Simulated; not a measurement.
**CmSe2, relaxation**

The command:

```bash
dft run input.yaml --threads 2 --pin off --max-ram 4096MiB --backend cpu --events-out ev --progress --plain --runs-dir out
```

The input file (plane waves):

```yaml
crystal:
  lattice:
    - [4.160668, 0.034094, 0.016678]
    - [0.034094, 4.182345, -0.013923]
    - [0.034076, -0.028448, 8.498388]
  atoms:
    - { symbol: Se, position: [0.994395, 0.987246, 0.987219] }
    - { symbol: Se, position: [0.543991, 0.504821, 0.003214] }
    - { symbol: Se, position: [0.518999, 0.002305, 0.608391] }
    - { symbol: Se, position: [0.994627, 0.519987, 0.378159] }
    - { symbol: Cm, position: [0.484882, 0.989699, 0.279463] }
    - { symbol: Cm, position: [0.996646, 0.513242, 0.729414] }
kpoints:
  mp_grid: { grid: [4, 4, 2], shift: [0.5, 0.5, 0.0] }
magnetization:
  spin_polarized: true
scf:
  occupations: { method: fermi_dirac, width: 0.0391 }
  lower_state_search: "off"
hamiltonian:
  pseudopotentials: { kind: paw }
  xc: pbe
  hubbard:
    projectors: all-electron-ortho-atomic
    sites: [{ species: Cm, l: f, u_eff: 4.19 }]
basis:
  ecutwfc: 420
  fft_grid_basis: typed
relax:
  max_steps: 60
  cell: { p_target: 0.0 }
  f_tol: 0.03
output:
  forces: true
  stress: true
  eigenvalues: true
  populations: true
  elf: true
  write_potential: true
  volumetric_format: npy
  dos:
    e_range: [-12, 8]
    de: 0.05
    projected: { site_lists: { Cm: [Cm], Se: [Se] } }
  write_density: true
  bader: false
checkpoint:
  read: saved_state
```

Origin of the cell: a strained cell with displaced atoms, so it need not be a known compound.

The saved state is a converged single point of the same cell, with its larger moments on Cm5 up, Cm6 up.

Steps («new basis» is an SCF on plane waves selected anew at the same cell):

```csv
step,ΔF (meV/atom),max force component (eV/Å),P (GPa),volume (Å³),SCF iterations,step was
1,0.0,1.543,0.76,147.87,8,accepted
2,-66.3,0.196,-0.10,146.91,10,accepted
3,-69.4,0.120,0.09,146.46,9,accepted
4,-71.3,0.067,0.20,146.47,6,accepted
5,-60.8,0.151,0.25,147.92,9,rejected
6,-69.7,0.019,-0.27,147.86,10,rejected
7,-71.4,0.029,-0.25,147.46,10,accepted
8,-71.1,0.016,0.06,146.98,5,rejected
9,-71.5,0.003,0.00,146.96,9,accepted
10,-71.5,0.003,0.00,146.96,6,new basis
```

The starting structure.

Space group P1 (No. 1); the run's cell has a = 4.161 Å, b = 4.183 Å, c = 8.499 Å, α = 90.38°, β = 89.54°, γ = 89.06°. Shortest distances: Se–Se 2.78 Å, Cm–Se 2.80 Å.

After:

Space group Cmme (No. 67); the run's cell has a = 4.146 Å, b = 4.146 Å, c = 8.558 Å, α = 90.00°, β = 90.00°, γ = 87.20°. Shortest distances: Se–Se 2.86 Å, Cm–Se 2.98 Å.

```xyz
6
Lattice="4.1452 0.1010 0.0001 0.1015 4.1451 -0.0003 -0.0008 0.0006 8.5583" Properties=species:S:1:pos:R:3 pbc="T T T"
Se    4.2695    4.2594    8.5382
Se    2.1469    2.1351   -0.0205
Se    2.0950    0.0638    5.3737
Se    4.2195    2.1859    3.1444
Cm    2.1976    4.2080    2.3131
Cm    4.2185    2.1868    6.2046
```

| Property | Result |
| --- | --- |
| Free energy lowered by | 71.5 meV/atom |
| Volume change | -0.61 % |
| Final pressure | 0.00 GPa |
| Relaxation steps listed | 10 |
| Gap on the mesh | none (metal) |
| Site moments at the end (small spheres, which read low) | Cm5 +6.8, Cm6 +6.8 μB |
| Total moment | 13.99 μB |

Caveats: no spin-orbit coupling, though heavy elements are present; the k mesh is coarse if the cell is a metal; the magnetic state was chosen at the start cell and may not be the lowest after relaxing; the program can leave such a cell on a higher state.

The run took 4.6 min on 2 threads of Arm Neoverse V1, with other jobs on the host, peak memory 0.66 GiB, from a saved density.
